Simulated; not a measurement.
An input:

Input:
```yaml
crystal:
  lattice:
    - [-1.58, 1.58, 1.58]
    - [1.58, -1.58, 1.58]
    - [1.58, 1.58, -1.58]
  atoms:
    - { symbol: W, position: [0.0, 0.0, 0.0] }
kpoints:
  mp_grid: { grid: [15, 15, 15] }
basis: { xc_grid: 2 }
hamiltonian:
  xc: lda
  pseudopotentials: { paw: { folder: ./paw }, kind: paw }
scf:
  occupations: { method: gaussian, width: 0.1 }
relax:
  f_tol: 0.02
  max_steps: 150
  cell: {}
output: { eigenvalues: true }
```

How many symmetry operations and irreducible k-points will the run report?

48 operations, 120 of 3375 k-points.

With a cutoff of 420 eV, how many plane waves at Γ?

321.

It took about 8 core-seconds (a rough figure) on shared server cores.

Space group Im-3m (bcc (W type)). The LDA relaxation kept the symmetry of its start. No spin polarisation was allowed. Scalar-relativistic: spin–orbit coupling is off unless named, which matters more the heavier the elements.

Potentials: the earlier of the program's two PAW sets. The files were generated under PBE; for other functionals the program regenerates the frozen cores, and for LDA and PBEsol the local potential too.

The program is a plane-wave DFT code.
